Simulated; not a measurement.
**Ag: computed property card**

Ag:
```
CELL_PARAMETERS angstrom
     -1.61289     1.61289     1.61289
      1.61289    -1.61289     1.61289
      1.61289     1.61289    -1.61289
ATOMIC_POSITIONS crystal
  Ag 0.00000 0.00000 0.00000
```

Space group Im-3m (No. 229), bcc (W type); conventional cell a = 3.226 Å, b = 3.226 Å, c = 3.226 Å, α = 90.00°, β = 90.00°, γ = 90.00°.

Method: plane-wave PAW PBEsol. Structure relaxed to zero pressure with the same functional. Other levels are named where they apply.

**Cell and energy**

| Item | Value |
|---|---|
| Volume per atom | 16.78 Å³ |
| Density | 10.67 g/cm³ |

**Electronic structure**

| Property | Value |
|---|---|
| Electronic character | metallic (no gap) |
| Density of states at the Fermi level | 0.28 states/eV per atom (mean over ±0.08 eV) |
| Gap with spin–orbit coupling | none (metallic) |

**Mechanics**

| Item | Value |
|---|---|
| Bulk modulus (Birch–Murnaghan fit) | 1140 kbar |
| Pressure derivative B′ | 5.8 |
| Elastic constants (relaxed ions, GPa) | C11 = 108, C12 = 119, C44 = 70.1 |
| Mechanical stability | unstable (C has a negative eigenvalue) |

The first step of the workflow began from a Materials Project structure, measured or hypothetical; the Crystallography Open Database copy checked does not list it. It is not the phase usual at ambient conditions (space group No. 225). Symmetry was held in the PBEsol relaxation. No spin polarisation was allowed. As this level gives no gap, shear constants depend on the k-mesh and smearing (Fermi–Dirac, 0.1 eV here). Scalar-relativistic: spin–orbit coupling is off unless named, which matters more the heavier the elements.

Potentials: the earlier of the program's two PAW sets. The files were generated under PBE; for other functionals the program regenerates the frozen cores, and for LDA and PBEsol the local potential too.
